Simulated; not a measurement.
Cs2LiAlF6 in space group P-3m1 (No. 164; Cs on 2d, Li on 1a, Al on 1b, F on 6i) at seven volumes, r²SCAN in a plane-wave PAW code, shape and atoms relaxed at each. One row is withheld.

```json
[
 {"V (Å³/atom)": "15.022", "P (GPa)": "3.66", "gap on the k-mesh (eV)": "8.87"},
 {"V (Å³/atom)": "15.517", "P (GPa)": "2.17", "gap on the k-mesh (eV)": "8.62"},
 {"V (Å³/atom)": "16.013", "P (GPa)": "0.97", "gap on the k-mesh (eV)": "8.38"},
 {"V (Å³/atom)": "16.508", "P (GPa)": "0.00", "gap on the k-mesh (eV)": "8.15"},
 {"V (Å³/atom)": "17.003", "P (GPa)": "-0.77", "gap on the k-mesh (eV)": "7.93"},
 {"V (Å³/atom)": "17.498", "P (GPa)": "-1.43", "gap on the k-mesh (eV)": "7.73"},
 {"V (Å³/atom)": "17.994", "P (GPa)": "?", "gap on the k-mesh (eV)": "?"}
]
```

Question: Fit the shown pressures and predict the withheld one.

Answer: P = (3/2)B₀(x^(7/2) − x^(5/2))[1 + (3/4)(B′ − 4)(x − 1)] with x = (V₀/V)^(2/3). Least squares on the six rows gives V₀ = 16.508 Å³/atom, B₀ = 29.1 GPa, B′ = 6.08. At V = 17.994, x = 0.9442 and P = -1.93 GPa. The run itself gave -1.93 GPa.

Question: Do the same for the gap.

Answer: A parabola in y = ln(V/V₀) gives E_g = 8.15 + (-7.4)y + (3)y² eV; at y = 0.0862 that is 7.53 eV. The run gave 7.54 eV.

The first step of the workflow began from a Materials Project structure, measured or hypothetical; the Crystallography Open Database copy checked does not list it. Its standing as an ambient phase is unchecked. Symmetry was held in the r²SCAN relaxation; its stability against distortions is not shown here. Scalar-relativistic: spin–orbit coupling is off unless named, which matters more the heavier the elements.

Potentials: the later of the program's two PAW sets.
